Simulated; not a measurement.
Here is the system:

Pd:
```
CELL_PARAMETERS angstrom
      2.72750     0.00000     0.00000
     -1.36375     2.36208     0.00000
      0.00000     0.00000     4.54330
ATOMIC_POSITIONS crystal
  Pd 0.66667 0.33333 0.75000
  Pd 0.33333 0.66667 0.25000
```
The run started spin-polarised and ended ferromagnetic.

This is the PBEsol-relaxed structure. x, y and z are the axes in which the lattice vectors are written.

Task: All from PBEsol in a plane-wave PAW code, unless another level is named. Estimate the Poisson's ratio.

Result: 0.38.

Task: Next, the elastic constants (relaxed ions, GPa)?

Result: C11 = 283, C12 = 176, C13 = 146, C33 = 306, C44 = 38.0.

Space group P6_3/mmc (hcp (Mg type)). The first step of the workflow began from a Materials Project structure, measured or hypothetical; the Crystallography Open Database copy checked does not list it. It is not the phase usual at ambient conditions (space group No. 225). Symmetry was held in the PBEsol relaxation; whether a distortion lowers the energy is not shown. Spin order of the final state: ferromagnetic, the only order run, not a proven ground state. As this level gives no gap, shear constants depend on the k-mesh and smearing (Fermi–Dirac, 0.1 eV here).

Potentials: the later of the program's two PAW sets.
